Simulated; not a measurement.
In PBE (plane waves, PAW), MgTiNO in the tetragonal phase (P4/nmm; Pearson symbol tP16) relaxes to a = 2.993 Å, c = 17.215 Å. N on 2c has 6 nearest neighbours from 2.12 Å (octahedral); Ti on 2c has 6 nearest neighbours from 2.12 Å (octahedral); N on 2c has 6 nearest neighbours from 2.05 Å (octahedral). Its formation energy from the elements is -2.15 eV/atom, with no fitted shifts.

Electronic character: metallic (no gap). The magnetic state found is non-magnetic (starting moments vanished).

An equation-of-state fit gives a bulk modulus of 195 GPa.

The start of the workflow was typed in or built on a structure type; neither database checked (COD, Materials Project) lists it. Its standing as an ambient phase is unchecked. Symmetry was held in the PBE relaxation; its stability against distortions is not shown here. The workflow began spin-polarised and lost its moments. The compound may be a true metal, but semilocal functionals without U, or a wrong spin order, can also close a gap. The references are the lowest solids computed at this level, not always the standard phases (solids in place of the gases).

Potentials: the earlier of the program's two PAW sets.
